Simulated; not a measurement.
C:
```yaml
crystal:
  lattice:
    - [1.25342, 0.72367, 10.31658]
    - [-1.25342, 0.72367, 10.31658]
    - [0.00000, -1.44733, 10.31658]
  atoms:
    - { symbol: C, position: [0.57468, 0.57468, 0.57468] }
    - { symbol: C, position: [0.42532, 0.42532, 0.42532] }
    - { symbol: C, position: [0.84163, 0.84163, 0.84163] }
    - { symbol: C, position: [0.15837, 0.15837, 0.15837] }
    - { symbol: C, position: [0.10869, 0.10869, 0.10869] }
    - { symbol: C, position: [0.89131, 0.89131, 0.89131] }
    - { symbol: C, position: [0.02482, 0.02482, 0.02482] }
    - { symbol: C, position: [0.97518, 0.97518, 0.97518] }
    - { symbol: C, position: [0.37486, 0.37486, 0.37486] }
    - { symbol: C, position: [0.62514, 0.62514, 0.62514] }
```

Relaxed with PBEsol. Special points in fractions of this cell's reciprocal vectors: Γ (0.000, 0.000, 0.000); T (0.500, 0.500, 0.500); H2 (0.830, 0.170, 0.500); H0 (0.500, -0.170, 0.170); L (0.500, 0.000, 0.000); S0 (0.335, -0.335, 0.000); S2 (0.665, 0.000, 0.335); F (0.500, 0.000, 0.500).

Q: List the band energies nearest the valence-band maximum at these points for DFT-PBEsol with PAW potentials.

A: In eV from the valence-band maximum; about four levels below and three above (degenerate sets whole), none deeper than 8.9 eV; points with the same levels are listed once.

| k | below | above |
|---|---|---|
| Γ | -1.32 -1.32 -0.19 0.00 0.00 | 5.32 5.32 5.47 |
| T | -0.48 -0.48 -0.43 -0.43 | 5.81 5.81 5.92 5.92 |
| H2 | -5.68 -5.49 -5.05 -4.58 | 5.37 5.43 7.00 |
| L | -4.53 -4.48 -3.62 -2.98 | 4.72 4.72 6.13 |
| S0 | -5.82 -5.36 -5.11 -4.57 | 5.33 5.50 6.95 |
| F | -4.26 -4.17 -3.47 -3.46 | 4.50 5.35 5.41 |

Space group R-3m. The first step of the workflow began from a Materials Project structure, measured or hypothetical; the Crystallography Open Database files this formula in space group No. 166, but the cells were not matched. It is not the phase usual at ambient conditions (space group No. 194, 227). The PBEsol relaxation kept the symmetry of its start; whether a distortion lowers the energy is not shown.

Potentials: the later of the program's two PAW sets.
